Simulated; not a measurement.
Course of a relaxation: YBiO₃

The cell of YBiO₃ is invented: random cell by space group and Wyckoff sites (R-3m, No. 166). Lengths were set from tabulated atomic sizes, so they are only a guess.

```
Y Bi O
1.0
     2.67645    1.54525    4.04059
    -2.67645    1.54525    4.04059
     0.00000   -3.09050    4.04059
Y Bi O
1 1 3
Direct
  0.50000 0.50000 0.50000
  0.00000 0.00000 0.00000
  0.00000 0.00000 0.50000
  0.50000 0.00000 0.00000
  0.00000 0.50000 0.00000
```

The calculation used DFT PBE, scalar-relativistic, plane waves, PAW. Cutoff 420 eV, Gaussian smearing, Γ-centred meshes. Cell and atoms relax first on a coarse mesh and then on a finer one. In between, the cell is made exact in the group found at 0.06 Å. In metals the finer mesh still leaves noise of several meV/atom or more. The steps can't lower the symmetry of their start. No spin polarisation.

Steps on the 6×6×6 mesh (5 atoms, 15 steps). The free energy counts from the last step; some steps are skipped; the plane-wave basis is renewed at times, which shifts energy and pressure.

```tsv
step	ΔF (meV/atom)	V (Å³/atom)	P (GPa)
1	383.3	20.05	-13.77
2	219.9	17.91	-7.53
3	146.0	16.69	-1.68
4	89.4	16.11	1.93
5	51.4	15.92	4.38
6	24.2	16.73	-0.05
7	21.3	16.98	-1.23
9	18.6	16.79	0.04
10	9.5	16.79	0.68
11	4.5	16.93	0.22
12	4.2	16.98	0.04
13	1.0	16.98	0.32
14	0.4	17.03	0.08
15	0.0	17.03	0.10
```

The relaxed structure, after a last relaxation on the converged mesh:

```cif
data_structure
_symmetry_space_group_name_H-M 'R-3m:H'
_symmetry_Int_Tables_number 166
_cell_length_a 6.1794
_cell_length_b 6.1794
_cell_length_c 7.7285
_cell_angle_alpha 90.000
_cell_angle_beta 90.000
_cell_angle_gamma 120.000
_cell_volume 255.58
loop_
_atom_site_label
_atom_site_type_symbol
_atom_site_symmetry_multiplicity
_atom_site_Wyckoff_symbol
_atom_site_fract_x
_atom_site_fract_y
_atom_site_fract_z
_atom_site_occupancy
Y1 Y 3 b 0.33333 0.66667 0.16667 1
Bi1 Bi 3 a 0.00000 0.00000 0.00000 1
O1 O 9 d 0.16667 0.33333 0.83333 1
```

The symmetry stays R-3m (No. 166). The volume per atom shrinks by 15.0 %, from 20.1 to 17.0 Å³. The shortest distance goes from 2.54 Å (Bi–O) to 2.20 Å (Bi–O). The ratio c/a of the conventional cell changes by a factor of 0.55. The energy falls by about 0.39 eV/atom (the start's value is from the coarse mesh). Y is surrounded by 12 O at 3.09–3.13 Å; Bi has 6 O at 2.20 Å; O has 2 Bi at 2.20 Å, 4 Y at 3.09–3.13 Å and 8 O at 3.09–3.13 Å.

```yaml
Volume_per_atom: 17.04 Å³
Density: 6.74 g/cm³
Formation_energy: −1.26 eV/atom
Gap_on_the_12×12×12_mesh_of_the_5-atom_cell: 0 eV (a metal)
```

The zero of energy is the elements' standard structures at the same level (O₂ as a molecule); no fitted shifts are applied.

The last run used Gaussian smearing of 0.10 eV. Spin–orbit coupling, which can matter for Bi, is left out. A structure relaxed within its symmetry needn't be a true minimum. In all, the 3 runs took 3.4 min on 1 thread of Arm Neoverse V2 (shared host). Another cell of YBiO3 relaxed alike, in R3m, lies 1.07 eV/atom lower, so this cell isn't the stable form at this level.
